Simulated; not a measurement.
ZnO (NiAs type, P6_3/mmc) under volume change, the unnamed program at the PBEsol level (PAW), shape and atoms relaxed at each volume.

| V (Å³/atom) | E − E(relaxed) (meV/atom) | P (GPa) | gap on the k-mesh (eV) |
|---|---|---|---|
| 8.942 | 53.3 | 21.04 | 1.16 |
| 9.237 | 22.3 | 12.85 | 0.99 |
| 9.532 | … | … | … |
| 9.826 | 0.0 | 0.00 | 0.68 |
| 10.121 | 4.7 | -5.00 | 0.54 |
| 10.416 | … | … | … |
| 10.711 | 38.3 | -12.84 | 0.30 |

Q: What belongs in the gaps?

A: 
- 9.532, E − E(relaxed) (meV/atom): 5.3
- 9.532, P (GPa): 5.90
- 9.532, gap on the k-mesh (eV): 0.83
- 10.416, E − E(relaxed) (meV/atom): 17.9
- 10.416, P (GPa): -9.24
- 10.416, gap on the k-mesh (eV): 0.42

Q: What does a third-order Birch–Murnaghan fit give for V₀, B₀ and B′?

A: V₀ = 9.83 Å³/atom, B₀ = 181 GPa, B′ = 4.5.

Q: How does the gap respond to pressure near equilibrium?

A: dE_g/d ln V ≈ -4.7 eV, so dE_g/dP = −(dE_g/d ln V)/B₀ ≈ 26 meV/GPa (for the gap sampled on this mesh).

The start of the workflow was typed in or built on a structure type; the Crystallography Open Database copy checked does not list it. It is not the phase usual at ambient conditions (space group No. 186). Symmetry was held in the PBEsol relaxation; of distortions, only those at the zone centre were tested.

Potentials: the later of the program's two PAW sets.
